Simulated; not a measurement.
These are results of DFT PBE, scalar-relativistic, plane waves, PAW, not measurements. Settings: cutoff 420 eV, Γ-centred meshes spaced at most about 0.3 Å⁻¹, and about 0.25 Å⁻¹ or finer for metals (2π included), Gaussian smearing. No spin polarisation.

These are static total energies at zero pressure.

Two relaxed structures of VMoN₂:

A.

```
V Mo N
1.0
     1.42655    0.82362    5.35779
    -1.42655    0.82362    5.35779
     0.00000   -1.64724    5.35779
V Mo N
1 1 2
Direct
  0.16686 0.16686 0.16686
  0.99966 0.99966 0.99966
  0.75176 0.75176 0.75176
  0.58182 0.58182 0.58182
```

B.

```
V Mo N
1.0
     2.80947    0.00000    0.00000
    -1.40474    2.43307    0.00000
     0.00000    0.00000    5.48808
V Mo N
1 1 2
Direct
  0.00000 0.00000 0.00000
  0.00000 0.00000 0.50000
  0.66667 0.33333 0.76492
  0.33333 0.66667 0.23508
```

Task: Which would you expect to be lower, and how large is the difference?

Result: B is lower, by 82 meV/atom. A has space group R3m (No. 160), 9.4 Å³/atom and no gap on its mesh; B has space group P-3m1 (No. 164), 9.4 Å³/atom and no gap. In A, around V lie 6 N at 2.11 Å, 1 Mo at 2.69 Å, 6 V at 2.85 Å and 3 Mo at 3.14 Å; Mo has 6 N at 2.14 Å, 1 V at 2.69 Å, 6 Mo at 2.85 Å and 3 V at 3.14 Å; N on its first site has 3 V at 2.11 Å and 3 Mo at 2.14 Å; 1 more site not described. In B, V has 6 N at 2.07 Å, 2 Mo at 2.74 Å and 6 V at 2.81 Å; Mo is surrounded by 6 N at 2.18 Å, 2 V at 2.74 Å and 6 Mo at 2.81 Å; around N lie 3 V at 2.07 Å and 3 Mo at 2.18 Å. Both come from invented guesses. The lowest form computed isn't among them: it has V and Mo ordered on tungsten carbide sites, space group P-6m2 (No. 187), 9.4 Å³/atom and lies 17 meV/atom below the best shown.

A magnetic state wasn't ruled out in cells without spin, among them R3m, P-3m1. Cells relaxed within their symmetry can be saddle points. Some candidate types were left out of the draw beforehand, so a known form may be missing.
